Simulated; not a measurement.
Si:
Space group P6₃/mmc (No. 194); a = b = 3.825 Å, c = 6.324 Å, α = β = 90.00°, γ = 120.00°

| atom | site | symmetry | x | y | z |
|---|---|---|---|---|---|
| Si | 4f | 3m. | 0.3333 | 0.6667 | 0.0630 |

Relaxed with PBEsol.

**Question.** Which orbitals make up the states near the band edges in DFT-PBEsol with PAW potentials?

**Answer.** Top 1 eV of the valence band: Si 3p 97 %. Bottom 1 eV of the conduction band: Si 3p 54 %, Si 3s 32 %, outside the projected shells 15 %. Projections are on Löwdin-orthogonalised atomic valence shells; empty p or d shells of many metals are not among them.

**Question.** Tabulate the density of states.

**Answer.** States/eV per cell of 4 atoms, in 0.25 eV bins, energy from the valence-band maximum.

```tsv
E (eV)	total	Si 3p	Si 3s
-7.85	0.24	0.10	0.14
-7.60	1.44	0.67	0.76
-7.35	1.66	0.85	0.81
-7.10	1.42	0.77	0.64
-6.85	1.37	0.78	0.58
-6.60	1.09	0.61	0.47
-6.35	1.12	0.63	0.48
-6.10	1.15	0.65	0.49
-5.85	0.97	0.56	0.41
-5.60	0.78	0.45	0.32
-5.35	0.70	0.42	0.28
-5.10	0.85	0.60	0.24
-4.85	1.35	1.12	0.22
-4.60	1.75	1.54	0.20
-4.35	1.44	1.22	0.20
-4.10	1.69	1.48	0.20
-3.85	2.02	1.80	0.20
-3.60	2.03	1.82	0.19
-3.35	2.25	2.05	0.18
-3.10	2.41	2.23	0.16
-2.85	2.68	2.51	0.15
-2.60	3.08	2.89	0.15
-2.35	2.68	2.52	0.12
-2.10	3.75	3.60	0.11
-1.85	2.43	2.33	0.06
-1.60	2.00	1.92	0.04
-1.35	1.37	1.31	0.03
-1.10	0.93	0.89	0.02
-0.85	0.67	0.64	0.01
-0.60	0.42	0.40	0.00
-0.35	0.21	0.20	0.00
-0.10	0.06	0.06	0.00
0.15	0.00	0.00	0.00
0.40	0.09	0.05	0.03
0.65	0.63	0.31	0.22
0.90	1.17	0.62	0.38
1.15	1.61	0.90	0.47
1.40	2.39	1.36	0.66
1.65	2.62	1.54	0.66
1.90	2.03	1.16	0.51
2.15	2.51	1.50	0.51
2.40	3.28	2.10	0.55
2.65	2.54	1.69	0.36
2.90	3.28	2.13	0.47
3.15	2.92	1.88	0.40
3.40	3.14	2.03	0.37
3.65	2.65	1.66	0.35
3.90	2.10	1.28	0.27
4.15	2.63	1.59	0.32
4.40	2.94	1.70	0.37
4.65	2.44	1.33	0.26
```

Space group P6_3/mmc. The first step of the workflow began from a Materials Project structure, measured or hypothetical; the Crystallography Open Database copy checked does not list it. It is not the phase usual at ambient conditions (space group No. 227). Symmetry was held in the PBEsol relaxation; whether a distortion lowers the energy is not shown.

Potentials: the later of the program's two PAW sets.
